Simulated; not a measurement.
This run works on a generated trial structure, not on a known crystal.

Input and command of a plane-wave DFT calculation:

```yaml
crystal:
  lattice:
    - [0.0, 5.05090341, 5.05090341]
    - [5.05090341, 0.0, 5.05090341]
    - [5.05090341, 5.05090341, 0.0]
  atoms:
    - { symbol: Ti, position: [0.5, 0.5, 0.5], spin: 1.0 }
    - { symbol: Ti, position: [0.0, 0.0, 0.0], spin: 1.0 }
    - { symbol: Ti, position: [0.25, 0.25, 0.25], spin: 1.0 }
    - { symbol: Ti, position: [0.75, 0.75, 0.75], spin: 1.0 }
    - { symbol: Se, position: [0.30838645, 0.69161355, 0.69161355] }
    - { symbol: Se, position: [0.69161355, 0.30838645, 0.30838645] }
    - { symbol: Se, position: [0.69161355, 0.30838645, 0.69161355] }
    - { symbol: Se, position: [0.30838645, 0.69161355, 0.30838645] }
    - { symbol: Se, position: [0.69161355, 0.69161355, 0.30838645] }
    - { symbol: Se, position: [0.30838645, 0.30838645, 0.69161355] }
basis:
  ecutwfc: 420
kpoints:
  mp_grid: { grid: [2, 2, 2] }
hamiltonian:
  xc: pbe
scf:
  occupations: { method: gaussian, width: 0.15 }
  lower_state_search: "off"
output:
  forces: true
  stress: true
  eigenvalues: true
  populations: true
magnetization:
  spin_polarized: true
relax:
  adjacent_minimum: "off"
  f_tol: 0.08
  max_steps: 16
  cell: { stress_tol: 0.8 }
```

```bash
dft run input.yaml --threads 1 --pin off --max-ram 2560MiB --backend cpu --events-out ev --progress --plain --runs-dir out
```

Processor: Intel(R) Xeon(R) Processor @ 2.70GHz, 1 thread, on a host shared with other jobs.

Problem. How long does it run, and how much memory does it take?

Solution. About 78 s, peak memory 0.69 GiB. It solves 89 bands at 3 k points (after reduction by symmetry) with about 4693 plane waves (on the last cell), in 81 SCF iterations over 6 ionic steps.
